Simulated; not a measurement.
Relaxed SnS (rock salt):

```xyz
4
Lattice="0.0000 5.6934 5.6934 2.8467 2.8467 5.6934 2.8467 2.8467 0.0000" Properties=species:S:1:pos:R:3 pbc="T T T"
Sn     2.8467     8.5401     8.5401
Sn     2.8467     5.6934     5.6934
S      0.0000     0.0000     0.0000
S      2.8467     5.6934     8.5401
```

The atoms are displaced by Q × the pattern below, of wave vector X = (0.5, 0.5, 0.0), at fixed cell (Q in Å). By its forces on this mesh it is no single normal mode but a mixture. (q is in reciprocal vectors of the primitive cell; the cell shown is doubled to hold the pattern.)

| atom | x | y | z |
|---|---|---|---|
| Sn1 | 0.000 | 0.000 | 0.748 |
| Sn2 | 0.000 | 0.000 | -0.748 |
| S3 | 0.000 | 0.000 | -1.000 |
| S4 | 0.000 | 0.000 | 1.000 |

Calculation: LDA (plane waves to 420 eV, PAW, scalar-relativistic). k mesh 10×10×10 (Γ-centred), Fermi-Dirac smearing 0.05 eV. E stands for the smeared free energy. Compression counts positive. SnS was relaxed with its symmetry unable to fall. This is one of several known forms of SnS; the measured ambient cells at hand have space group No. 62. ΔE is measured from the undisplaced structure.

```json
[
 {"Q (Å)": "-0.180", "−dE/dQ from forces (eV/Å)": "1.838", "ΔE (meV/cell)": "97.1", "P (GPa)": "2.70"},
 {"Q (Å)": "-0.150", "−dE/dQ from forces (eV/Å)": "[?]", "ΔE (meV/cell)": "[?]", "P (GPa)": "1.82"},
 {"Q (Å)": "-0.120", "−dE/dQ from forces (eV/Å)": "0.673", "ΔE (meV/cell)": "25.7", "P (GPa)": "1.13"},
 {"Q (Å)": "-0.090", "−dE/dQ from forces (eV/Å)": "[?]", "ΔE (meV/cell)": "10.8", "P (GPa)": "0.62"},
 {"Q (Å)": "-0.060", "−dE/dQ from forces (eV/Å)": "0.152", "ΔE (meV/cell)": "3.6", "P (GPa)": "0.27"},
 {"Q (Å)": "-0.030", "−dE/dQ from forces (eV/Å)": "0.052", "ΔE (meV/cell)": "0.7", "P (GPa)": "0.05"},
 {"Q (Å)": "0.000", "−dE/dQ from forces (eV/Å)": "0.000", "ΔE (meV/cell)": "0.0", "P (GPa)": "-0.02"},
 {"Q (Å)": "0.030", "−dE/dQ from forces (eV/Å)": "-0.052", "ΔE (meV/cell)": "0.7", "P (GPa)": "0.05"},
 {"Q (Å)": "0.060", "−dE/dQ from forces (eV/Å)": "-0.152", "ΔE (meV/cell)": "3.6", "P (GPa)": "0.27"},
 {"Q (Å)": "0.090", "−dE/dQ from forces (eV/Å)": "[?]", "ΔE (meV/cell)": "10.8", "P (GPa)": "0.62"},
 {"Q (Å)": "0.120", "−dE/dQ from forces (eV/Å)": "-0.673", "ΔE (meV/cell)": "25.7", "P (GPa)": "1.13"},
 {"Q (Å)": "0.150", "−dE/dQ from forces (eV/Å)": "[?]", "ΔE (meV/cell)": "[?]", "P (GPa)": "1.82"},
 {"Q (Å)": "0.180", "−dE/dQ from forces (eV/Å)": "-1.838", "ΔE (meV/cell)": "97.1", "P (GPa)": "2.70"}
]
```

Q: Fill in the missing entries.

A: 
- -0.150, −dE/dQ from forces (eV/Å): 1.159
- -0.150, ΔE (meV/cell): 52.7
- -0.090, −dE/dQ from forces (eV/Å): 0.346
- 0.090, −dE/dQ from forces (eV/Å): -0.346
- 0.150, −dE/dQ from forces (eV/Å): -1.159
- 0.150, ΔE (meV/cell): 52.7

(For displaced atoms, the force is minus the slope of the energy, and its curvature is a force constant, which sets phonon frequencies.)
